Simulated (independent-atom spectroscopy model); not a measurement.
Calculated for a thin film: kinematic factor at the mean atomic weight, Rutherford cross section in the laboratory frame with L'Ecuyer screening, area = atoms × cross section. Energy loss, isotope splitting and nuclear resonances are left out, resolution is ideal, and atoms about as light as the ion give no peak. Conditions: 2 MeV ⁴He ions, scattering angle 165°.

**Question.** Which composition gives this spectrum?

```
energy (keV)  relative intensity
         732                 5.5
        1711                30.9
        1783               100.0
        1820                73.5
```

In this model the signal per atom, relative to the largest, is 0.0124 for the peak at 732, 0.420 for the peak at 1711, 0.680 for the peak at 1783, 1.00 for the peak at 1820.

A. Ba₃ErRu₂O₉
B. Ba₂Er₂RuO₆
C. Ba₄ErRu₃O₁₂
D. Ba₂ErRuO₆

**Answer.** D. Assignments: 732 O, 1711 Ru, 1783 Ba, 1820 Er. Intensity over signal per atom gives O 5.5/0.0124 ≈ 440, Ru 30.9/0.420 ≈ 74, Ba 100.0/0.680 ≈ 150, Er 73.5/1.00 ≈ 74, in the ratio 6 : 1 : 2 : 1.
